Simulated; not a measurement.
TiS2 (CdI2 type)

```
TiS2
1.0
    3.40998     0.00000     0.00000
   -1.70499     2.95313     0.00000
    0.00000     0.00000     5.74070
Ti S
1 2
Direct
  0.00000   0.00000   0.00000
  0.33333   0.66667   0.24491
  0.66667   0.33333   0.75509
```

E(V) scan at fixed shape, V₀ the volume above. The atoms relax within the cell's symmetry.

Computed with r2SCAN+rVV10 (plane waves to 500 eV, PAW, scalar-relativistic). k mesh 16×16×8 (Γ-centred), Fermi-Dirac smearing 0.05 eV. E stands for the smeared free energy. Stress and pressure are positive under compression. With the shape held, the modulus is that of even scaling; a crystal free to change shape is softer. TiS2 is run without spin polarisation. TiS2 was relaxed with its symmetry unable to fall. The zero of ΔE is the relaxed starting cell.

The scan covers V/V₀ from 0.940 to 1.060 in 13 points.

### Question
What is the fitted pressure derivative B₀′?

### Answer
3.9.

### Question
What bulk modulus at fixed cell shape B₀ follows from a third-order Birch-Murnaghan fit?

### Answer
50.4 GPa.

(Under strain, the slope of the energy per volume gives the stress and its curvature an elastic modulus.)
